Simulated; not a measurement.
## Relaxing TiRe

These are results of an electronic-structure code, DFT PBEsol, scalar-relativistic, plane waves, PAW, not measurements. Settings: 420 eV cutoff, 14×14×14 k-mesh, Gaussian smearing of 0.10 eV, no spin polarisation.

What was changed: relaxed at -2 GPa.

Spin–orbit coupling is left out, which can shift energies with elements as heavy as these.

Command:

```bash
dft run input.yaml --threads 1 --pin off --max-ram 2560MiB --backend cpu --events-out ev --progress --plain --runs-dir out
```

Input:

```yaml
crystal:
  lattice:
    - [3.1032532239, 0.0, 0.0]
    - [0.0, 3.1032532239, 0.0]
    - [0.0, 0.0, 3.1032532239]
  atoms:
    - { symbol: Ti, position: [0.5, 0.5, 0.5] }
    - { symbol: Re, position: [0.0, 0.0, 0.0] }
basis:
  ecutwfc: 420
kpoints:
  mp_grid: { grid: [14, 14, 14] }
hamiltonian:
  xc: pbesol
scf:
  occupations: { method: gaussian, width: 0.1 }
output:
  forces: true
  stress: true
  eigenvalues: true
  write_density: true
  write_potential: true
  elf: true
  volumetric_format: npy
relax:
  adjacent_minimum: "off"
  f_tol: 0.008
  max_steps: 50
  cell: { stress_tol: 0.08, p_target: -2.0 }
```

F is the free energy. Steps run on the plane waves of an earlier cell, but the last one, and at times one on the way, on a freshly chosen basis, so a repeated geometry can differ a little in energy. The relaxation lowers the enthalpy F + PV at the target pressure, so F itself can rise.

Steps:

```
step F − F(1) (eV) largest force component (eV/Å) V (Å³/atom) P (GPa)
   1         0.0000                           0.000       14.942    -4.54
   2        -0.0080                           0.000       14.582     1.28
   3        -0.0067                           0.000       14.783    -2.06
   4        -0.0066                           0.000       14.783    -2.05
```

Relaxed structure:

```xyz
2
Lattice="3.0922 0.0000 0.0000 0.0000 3.0922 0.0000 0.0000 0.0000 3.0922" Properties=species:S:1:pos:R:3 pbc="T T T"
Ti    1.5461    1.5461    1.5461
Re    0.0000    0.0000    0.0000
```

It takes space group Pm-3m (No. 221, cubic). The conventional cell has a = 3.092 Å, b = 3.092 Å, c = 3.092 Å, α = 90.00°, β = 90.00°, γ = 90.00°. Ti (site symmetry m-3m) is surrounded by 8 Re at 2.68 Å. Re (site symmetry m-3m) is surrounded by 8 Ti at 2.68 Å.

The run converged. The run took 18 s on 1 thread of Arm Neoverse V1 (shared host), peak memory 0.37 GiB.